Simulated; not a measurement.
A: Rb$_{2}$O (anti-fluorite), a = b = c = 6.690 Å, α = β = γ = 90.00°
B: Sn (diamond), a = 6.5400 Å, b = 6.5400 Å, c = 6.5400 Å, α = 90.00°, β = 90.00°, γ = 90.00°
C: CsCl (CsCl type), a = 4.0687 Å, b = 4.0687 Å, c = 4.0687 Å, α = 90.00°, β = 90.00°, γ = 90.00°
D: AgI (zinc blende), a = b = c = 6.450 Å, α = β = γ = 90.00°
E: hypothetical ZrSe2 (fluorite), a = b = c = 6.5075 Å, α = β = γ = 90.00°

Scan: energy against volume (even scaling of the relaxed cell, symmetry kept). All come from one method, each on a k mesh of its own. All were relaxed with their symmetry unable to fall. Spin-orbit coupling is left out. The relaxation of Rb2O began in Pnnm and ended in this group. ZrSe2 is run without spin polarisation. ZrSe2 was placed on the fluorite prototype; in this space group it isn't among the measured cells at hand, so it is a hypothetical phase, unless it forms under other conditions; the measured ambient cells at hand have space group No. 164. At some points atoms come closer than 0.75 of their covalent radii's sum; values there are unchecked.

Q: Order them by bulk modulus (fitted) (lowest first) at the level PBEsol (plane waves to 420 eV, PAW, scalar-relativistic).

A: C (18.5 GPa), A (27.0 GPa), D (34.2 GPa), B (41.4 GPa), E (91.9 GPa)

(Under strain, the slope of the energy per volume gives the stress and its curvature an elastic modulus.)
